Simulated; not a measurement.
Cd$_{2}$TeSe:
```yaml
crystal:
  lattice:
    - [4.45311, 0.00000, 0.00000]
    - [0.00000, 4.45311, 0.00000]
    - [0.00000, 0.00000, 6.26337]
  atoms:
    - { symbol: Cd, position: [0.50000, 0.00000, 0.76758] }
    - { symbol: Cd, position: [0.00000, 0.50000, 0.23242] }
    - { symbol: Te, position: [0.00000, 0.00000, 0.50000] }
    - { symbol: Se, position: [0.50000, 0.50000, 0.00000] }
```

x, y and z are the axes in which the lattice vectors are written.

Question: Give the high-frequency dielectric tensor and the Born effective charge tensors of the independent atoms from DFPT, PBEsol in a plane-wave PAW code.

Answer: 
ε∞:
```
9.03  0.00  0.00
0.00  9.03  0.00
0.00  0.00  8.92
```
Z* of atom 1 (Cd), rows: field, columns: displacement, in e:
```
2.18  0.00  0.00
0.00  2.30  0.00
0.00  0.00  2.22
```
Z* of atom 3 (Te), rows: field, columns: displacement, in e:
```
-1.96   0.00   0.00
 0.00  -1.96   0.00
 0.00   0.00  -2.24
```
Z* of atom 4 (Se), rows: field, columns: displacement, in e:
```
-2.53   0.00   0.00
 0.00  -2.53   0.00
 0.00   0.00  -2.20
```

Space group P-4m2. The first step of the workflow began from a Materials Project structure, measured or hypothetical; the Crystallography Open Database copy checked does not list it. Whether it is the stable phase at ambient conditions was not checked. Symmetry was held in the PBEsol relaxation; of distortions, only those at the zone centre were tested. Scalar-relativistic: spin–orbit coupling is off unless named, which matters more the heavier the elements.

Potentials: the later of the program's two PAW sets.
